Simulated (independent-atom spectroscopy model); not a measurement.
# Ion backscattering of BaP₂Os₂

Material: BaP₂Os₂, density 9.48 g/cm³ (from a DFT-relaxed cell). Simulated ion backscattering from a thin film (Rutherford cross sections with L'Ecuyer screening, mean atomic weights, no energy loss or resonances); ideal resolution, and atoms about as light as the ion give no peak.

Conditions: 2.3 MeV ⁴He ions, scattering angle 170°.

```
energy (keV)  assignment  relative intensity  kinematic factor  cross section (b/sr)
        1373           P                 3.8            0.5970                 0.216
        2049          Ba                27.3            0.8907                  3.09
        2116          Os               100.0            0.9199                  5.66
```
